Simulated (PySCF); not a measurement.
**Data sheet of C2H6Cl2Hf (SMILES [CH3][Hf]([CH3])([Cl])[Cl])**

**Molecular properties.** Dipole moment: 1.49 D (PBE/def2-TZVP, PySCF) [1]. Dipole moment: 1.53 D (PBE0/def2-TZVP, PySCF) [1]. Highest occupied level: -6.79 eV (PBE/def2-TZVP, PySCF) [1]. Highest occupied level: -8.15 eV (PBE0/def2-TZVP, PySCF) [1]. Mean static polarisability: 93.9 bohr³ (PBE/def2-TZVP, PySCF) [1]. Mean static polarisability: 89.7 bohr³ (PBE0/def2-TZVP, PySCF) [1]. Orbital gap: 4.46 eV (PBE/def2-TZVP, PySCF) [1]. Orbital gap: 6.72 eV (PBE0/def2-TZVP, PySCF) [1].

[1] gas phase, geometry PBE0-D3(BJ)/def2-SVP.

Read each number with its level of theory.
